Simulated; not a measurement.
## Two-dimensional TiAs4Si2, first-principles data

TiAs$_{4}$Si$_{2}$:
```xyz
7
Lattice="3.7006 0.0000 0.0000 -1.8503 3.2048 0.0000 0.0000 0.0000 46.0000" Properties=species:S:1:pos:R:3 pbc="T T F"
As     0.0000     2.1366    18.1211
Si     1.8503     1.0683    19.2028
As     1.8503     1.0683    21.5382
Ti     0.0000     0.0000    23.0000
As     0.0000     2.1366    24.4618
Si     0.0000     2.1366    26.7972
As     1.8503     1.0683    27.8789
```
Free-standing layer in the xy plane with vacuum along z and no interaction between images.

Method: PBE (plane waves, PAW). Lattice and atoms are relaxed at this level; other levels are named.

Structure:

```json
{
  "In-plane lattice": "a = 3.701 Å",
  "distance_between_the_outermost_nuclei": "9.76 Å"
}
```

Electronic structure:

```json
{
 "electronic_character": "metallic",
 "work_function": "4.62 eV",
 "Gap with spin–orbit coupling": "none"
}
```

Phonons:

```json
{
 "highest_zone_centre_frequency": "449 cm⁻¹",
 "Dynamical stability at Γ": "no clearly imaginary mode"
}
```

Space group P-3m1 (MA2Z4 (octahedral core, outer Z over the far inner Z)-type). The layer was typed in or built on a layer type; whether it exists free-standing was not checked. The cell was relaxed with PBE under the symmetry of its start. No spin polarisation was allowed. As this level gives no gap, phonon frequencies hold no LO–TO term and depend on the k-mesh and smearing (Fermi–Dirac, 0.1 eV here). Spin–orbit coupling is left out wherever it is not named.

Potentials: the later of the program's two PAW sets.
